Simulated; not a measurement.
A run. Input:

Input:
```yaml
crystal:
  lattice:
    - [2.7833763761, 0.0, 0.0]
    - [0.0, 2.7833763761, 0.0]
    - [0.0, 0.0, 4.0970628034]
  atoms:
    - { symbol: C, position: [0.0, 0.0, 0.0] }
    - { symbol: C, position: [0.0, 0.5, 0.7893834225] }
    - { symbol: Si, position: [0.5, 0.5, 0.5] }
    - { symbol: C, position: [0.5, 0.0, 0.2106165775] }
kpoints:
  mp_grid: { grid: [10, 10, 7] }
hamiltonian:
  xc: pbesol
  pseudopotentials: { paw: { folder: ./paw }, kind: paw }
scf:
  occupations: { method: fixed }
phonons:
  method: dfpt
  response_accuracy: low
  eigenvectors: true
  rigid_motions: translations
  dielectric: true
```

Output (shortened):

```
Pseudopotential: C, paw, valence charge 4
Pseudopotential: Si, paw, valence charge 4
Functional definition: PBEsol
Crystal: 4 atoms, lattice volume = 31.741 Å³
Basis set: ecut = 420 eV, 649 PW (Γ), exchange–correlation on 40×40×60 points (8 copies of the dense FFT grid, shifted against one another)
Bands: 12, of which v1, the nominal top of the filled ones, is band 8 counted from 1 (7 counted from 0)
Symmetry: 8 space group operations
k-points: 352 of 700 (irreducible under 1 space group operation, time reversal used)
SCF iter   1: F=—  HF=-1361.677165 eV  |F-HF|=—  |Δ(HF+E_count)|=         —  Δρ=1.33e-1  dr2=5.38e0  ethr=3.10e-3  ⟨swp⟩=5.3  Hψ=24401  notcnv=0  defer=641
preconditioner: auto → none
SCF iter   2: F=—  HF=-1360.054529 eV  |F-HF|=—  |Δ(HF+E_count)|=    1.62e0  Δρ=5.55e-2  dr2=6.78e-1  ethr=3.10e-3  ⟨swp⟩=2.8  Hψ=11560  notcnv=0  defer=572
SCF iter   3: F=—  HF=-1359.890179 eV  |F-HF|=—  |Δ(HF+E_count)|=   1.64e-1  Δρ=2.10e-2  dr2=1.00e-1  ethr=3.10e-3  ⟨swp⟩=2.1  Hψ=8315  notcnv=0  defer=610
SCF iter   4: F=—  HF=-1359.868890 eV  |F-HF|=—  |Δ(HF+E_count)|=   2.13e-2  Δρ=6.34e-3  dr2=9.61e-3  ethr=6.27e-4  ⟨swp⟩=2.3  Hψ=7406  notcnv=0  defer=700
SCF iter   5: F=—  HF=-1359.867524 eV  |F-HF|=—  |Δ(HF+E_count)|=   1.37e-3  Δρ=1.71e-3  dr2=5.53e-4  ethr=6.01e-5  ⟨swp⟩=2.5  Hψ=7806  notcnv=0  defer=704
SCF iter   6: F=—  HF=-1359.867506 eV  |F-HF|=—  |Δ(HF+E_count)|=   1.76e-5  Δρ=3.32e-4  dr2=1.63e-5  ethr=3.45e-6  ⟨swp⟩=2.6  Hψ=6782  notcnv=0  defer=704
SCF iter   7: F=—  HF=-1359.867512 eV  |F-HF|=—  |Δ(HF+E_count)|=   6.10e-6  Δρ=3.23e-5  dr2=9.87e-8  ethr=1.02e-7  ⟨swp⟩=2.6  Hψ=7241  notcnv=0  defer=102
SCF iter   8: F=—  HF=-1359.867512 eV  |F-HF|=—  |Δ(HF+E_count)|=   4.52e-9  Δρ=5.42e-6  dr2=5.54e-9  ethr=6.17e-10  ⟨swp⟩=2.1  Hψ=6904  notcnv=0  defer=23
SCF iter   9: F=-1359.867512 eV  HF=-1359.867512 eV  |F-HF|=1.02e-11  |Δ(HF+E_count)|=   1.01e-9  Δρ=3.43e-7  dr2=1.58e-11  ethr=1.00e-12  ⟨swp⟩=7.7  Hψ=31938  notcnv=0
SCF 1 converged in 9 iterations: F = -1359.867512 eV  dr2 = 1.58e-11
NSCF: frozen V_eff on 4 k-points
DFPT response loops at Γ: preconditioner auto → Resta (q_TF=auto, 2.434 Å⁻¹)  ε∞=7.1 (no band partly filled) …
── the response to a field inside a basis, on 12×12×8 k-points: an SCF that follows is theirs, and a resumed run solves both again ──
Crystal: 4 atoms, lattice volume = 31.741 Å³
Bands: 9, of which v1, the nominal top of the filled ones, is band 8 counted from 1 (7 counted from 0)
k-points: 84 of 1152 (time reversal used)
SCF iter   1: F=—  HF=-1359.867379 eV  |F-HF|=—  |Δ(HF+E_count)|=         —  Δρ=1.61e-4  dr2=1.12e-6  ethr=1.00e-1
preconditioner: auto → none
SCF iter   2: F=—  HF=-1359.867380 eV  |F-HF|=—  |Δ(HF+E_count)|=   1.22e-6  Δρ=7.97e-5  dr2=2.67e-7  ethr=7.03e-9
SCF iter   3: F=—  HF=-1359.867380 eV  |F-HF|=—  |Δ(HF+E_count)|=   4.82e-7  Δρ=2.11e-5  dr2=1.68e-7  ethr=1.67e-9
SCF iter   4: F=-1359.867380 eV  HF=-1359.867380 eV  |F-HF|=3.77e-11  |Δ(HF+E_count)|=   3.97e-8  Δρ=2.48e-6  dr2=7.76e-10  ethr=1.05e-9
SCF 1 converged in 4 iterations: F = -1359.867380 eV  dr2 = 7.76e-10
DFPT response loops at Γ: preconditioner auto → none (the input reference at scf.mixing.eps_inf says where Resta's filter doesn't serve); β = 0.50 …
SCF converged after 9 iterations
Free energy (F): -1359.867512 eV
Harris-Foulkes:  -1359.867512 eV  (|F-HF|=1.02e-11)
Internal energy: -1359.867512 eV  (E = F + TS)
E sigma→0 (E₀):  -1359.867512 eV
Fermi energy:    11.755739 eV
--- Per-component energies (eV) ---
  E_band       = 61.019877
  E_kinetic    = 308.015285
  E_local      = -227.181757  (includes V_loc(G=0)·N_el)
  E_nonlocal   = 92.367574
  E_hartree    = 68.471407
  E_xc         = -198.702596
  E_vxc        = -224.676416  (∫ρ·V_xc dr)
  E_paw        = -785.634252  (= ΣΔE_a)
  E_vpaw       = -24.447706  (= ΣTr[D̂ρ^β])
  E_aug_tail   = 0.000078  (compensation charges beyond the density's cutoff)
  E_ewald      = -617.298114
  E_core_change = 0.094862  (= ΣΔE_core)
  E_smearing   =  0.000000  (= −TS)
  E_closure    = 0.000000  (closes the sum)
  Σ components = -1359.867512   (vs F -1359.867512, Δ=0.00e0)
  [band-id]    e_kinetic+e_local+e_nonlocal+2·e_hartree+e_vxc+e_vpaw+e_augmentation_tail = 61.019874   (vs E_band 61.019877, Δ=-2.80e-6)
--- Band table (eV; the first three rows and the last of 352) ---
  k-point 0: bands = ["-7.1722", "-0.4744", "0.7426", "6.1216", "6.1216", "11.0270", "11.7557", "11.7557", "13.3957", "14.5489", "16.7354", "17.2909"]
  k-point 1: bands = ["-7.0436", "-1.6657", "2.1033", "6.1903", "6.1903", "10.5924", "11.4526", "11.4526", "13.4375", "14.8180", "16.5629", "17.7316"]
  k-point 2: bands = ["-6.6824", "-3.0565", "3.9941", "6.3614", "6.3614", "9.4674", "10.8436", "10.8436", "13.6901", "15.1657", "16.4753", "18.7199"]
  k-point 351: bands = ["-0.7420", "0.0626", "0.0626", "4.2191", "4.3675", "4.9268", "4.9268", "5.4956", "16.6009", "16.6009", "17.1932", "20.8699"]
--- Phonons (Γ-DFPT): 7 representative perturbations + reference, on 352 of 700 k-points (Σ response iterations 21) ---
  ASR residual: 1.418e-4 → 0.000e0 eV/Å²; symmetrization residual: 6.407e-6 eV/Å²
  ASR residual per site (eV/Å²): 1.03e-4 1.42e-4 2.26e-5 1.42e-4
  Γ frequencies (cm⁻¹): 0.00 0.00 0.00 469.35 469.35 755.08 755.08 820.38 925.78 925.78 986.87 1050.27
  ε∞ (high-frequency dielectric tensor):
        7.164852     0.000000     0.000000
        0.000000     7.164852     0.000000
        0.000000     0.000000     7.332451
  ε⁰ (static dielectric tensor: ions relaxed, cell fixed):
        9.053392     0.000000     0.000000
        0.000000     9.053392     0.000000
        0.000000     0.000000     8.523494
  ε⁰ − ε∞ (ionic part):
        1.888539     0.000000     0.000000
        0.000000     1.888539     0.000000
        0.000000     0.000000     1.191043
  softest optical mode at Γ: 469.35 cm⁻¹; the repairs (sum rule, projections) moved no ω² at Γ by more than (2.23 cm⁻¹)²
  Born effective charges Z* (e; rows j = field, columns β = displacement):
    site 0:
         0.97237    0.00000    0.00000
         0.00000    0.97237    0.00000
         0.00000    0.00000    0.66441
    site 1:
        -1.95418    0.00000    0.00000
         0.00000   -1.50563    0.00000
         0.00000    0.00000   -1.57795
    site 2:
         2.48745    0.00000    0.00000
         0.00000    2.48745    0.00000
         0.00000    0.00000    2.49150
    site 3:
        -1.50563    0.00000    0.00000
         0.00000   -1.95418    0.00000
         0.00000    0.00000   -1.57795
  Z* charge neutrality: 2.877e-3 e pre-enforcement
  solved inside a basis spanned on kpoints, on 12×12×8 k-points, its susceptibility summed on 14×14×10 …
  optical modes at Γ without the LO–TO term, one row a degenerate level:
      ω (cm⁻¹)  modes    IR ((D/Å)²/amu)
        469.35      2             3.7095
        755.08      2             0.5492
        820.38      1             6.3216
        925.78      2            32.9180
        986.87      1             0.0000
       1050.27      1             9.1909
  optical modes at Γ + LO–TO along q̂ = [1.0000, 0.0000, 0.0000]:
      ω (cm⁻¹)  modes    IR ((D/Å)²/amu)
        469.35      1             1.8548
        483.89      1             1.1713
        755.08      1             0.2746
        756.22      1             0.1231
        820.38      1             6.3216
        925.78      1            16.4590
        986.87      1             0.0000
       1007.88      1            17.2940
       1050.27      1             9.1909
  optical modes at Γ + LO–TO along q̂ = [0.0000, 1.0000, 0.0000]:
      ω (cm⁻¹)  modes    IR ((D/Å)²/amu)
        469.35      1             1.8548
        483.89      1             1.1713
        755.08      1             0.2746
        756.22      1             0.1231
        820.38      1             6.3216
        925.78      1            16.4590
        986.87      1             0.0000
       1007.88      1            17.2940
       1050.27      1             9.1909
  optical modes at Γ + LO–TO along q̂ = [0.0000, 0.0000, 1.0000]:
      ω (cm⁻¹)  modes    IR ((D/Å)²/amu)
        469.35      2             3.7095
        755.08      2             0.5492
        848.83      1             4.1531
        925.78      2            32.9180
        986.87      1             0.0000
       1094.42      1            11.3594
```

Cost: roughly 4 core-minutes on shared cores.

Space group P-4m2. The start of the workflow was typed in or built on a structure type; neither database checked (COD, Materials Project) lists it. Whether it is the stable phase at ambient conditions was not checked. The cell was relaxed with PBEsol under the symmetry of its start; whether a distortion lowers the energy is not shown. Its formation energy is positive at this level, so the cell may be metastable or incomplete.

Potentials: the earlier of the program's two PAW sets. The files were generated under PBE; for other functionals the program regenerates the frozen cores, and for LDA and PBEsol the local potential too.

The program is a plane-wave DFT code.
